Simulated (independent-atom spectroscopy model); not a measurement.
# X-ray reflectivity of TiSi₂ / Si

Simulated: specular X-ray reflectivity by Parratt recursion with Névot-Croce roughness and Henke factors; no beam divergence or background; θ is the grazing angle of incidence, not 2θ. Photon energy 8047.8 eV; layers from the top.

```tsv
layer	density (g/cm³)	thickness (nm)	roughness of its top (nm)
TiSi₂	3.72	16.7	0.1
Si	2.33	substrate	0.46
```

(θ (°), log₁₀ R): (0.100, -0.02), (0.150, -0.03), (0.200, -0.05), (0.250, -0.16), (0.300, -0.49), (0.350, -1.29), (0.400, -1.87), (0.450, -1.69), (0.500, -1.85), (0.550, -2.31), (0.600, -2.79), (0.650, -2.62), (0.700, -2.53), (0.750, -2.70), (0.800, -3.10), (0.850, -3.41), (0.900, -3.21), (0.950, -3.11), (1.000, -3.24), (1.050, -3.58), (1.100, -3.86), (1.150, -3.69), (1.200, -3.57), (1.250, -3.65), (1.300, -3.93), (1.350, -4.19), (1.400, -4.08), (1.450, -3.95), (1.500, -3.99), (1.550, -4.20), (1.600, -4.45), (1.650, -4.42), (1.700, -4.28), (1.750, -4.28), (1.800, -4.44), (1.850, -4.66), (1.900, -4.69), (1.950, -4.57), (2.000, -4.54), (2.050, -4.65), (2.100, -4.84), (2.150, -4.92), (2.200, -4.84), (2.250, -4.79), (2.300, -4.85), (2.350, -5.00), (2.400, -5.10), (2.450, -5.06), (2.500, -5.01), (2.550, -5.05)

The reflectivity stays below one half from 0.3° on. Away from its ends the grid shows 9 minima deeper than 0.02 in log₁₀ R, and log₁₀ R is -5.0 at 2.55°.
